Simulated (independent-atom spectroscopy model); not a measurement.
**X-ray fluorescence of Ba₂FeWO₆**

Material: Ba₂FeWO₆, density 7.574 g/cm³ (from a cell in the Crystallography Open Database). Simulated primary fluorescence of a thick homogeneous sample (Sherman equation, xraylib cascade cross sections); no secondary enhancement or detector response. Only a fixed set of main lines is modelled (Kα, Kβ; from Sc Lℓ, Lη, Lα, Lβ1-4,6,15, Lγ1-3; from Gd Mα and Mβ, which are rough), and Siegbahn partners within 80 eV are merged at their weighted mean. Lines under 1 keV or 0.3 % are left out.

Conditions: 20.216 keV photons, incidence 45°, take-off 45° from the surface.

```
energy (keV)  assignment  relative intensity  depth (μm)
       1.773     W Mα1,2                 1.9        0.44
       1.834        W Mβ                0.64        0.43
       3.954       Ba Lℓ                0.39         1.6
       4.465    Ba Lα1,2                13.5         2.2
       4.827      Ba Lβ1                 9.6         2.6
       4.897    Ba Lβ3,4                 6.4         2.7
       5.157   Ba Lβ2,15                 3.0         3.0
       5.531      Ba Lγ1                 1.3         2.2
       5.804    Ba Lγ2,3                 1.1         2.1
       6.400    Fe Kα1,2                22.1         2.3
       7.058    Fe Kβ1,3                 3.7         2.9
       7.387        W Lℓ                 3.5         2.9
       8.391     W Lα1,2               100.0         3.9
       8.724        W Lη                 2.0         4.3
       9.525       W Lβ4                12.5         5.1
       9.612       W Lβ6                 1.5         5.2
       9.672       W Lβ1                92.3         5.3
       9.819       W Lβ3                16.7         5.5
       9.960    W Lβ2,15                25.6         5.6
      11.285       W Lγ1                18.7         5.8
      11.646     W Lγ2,3                 7.6         5.5
```

The depth is the 1/e sampling depth of each line in this geometry.

No peak is listed for O: its lines are not excited, lie outside the range or fall under the cut.
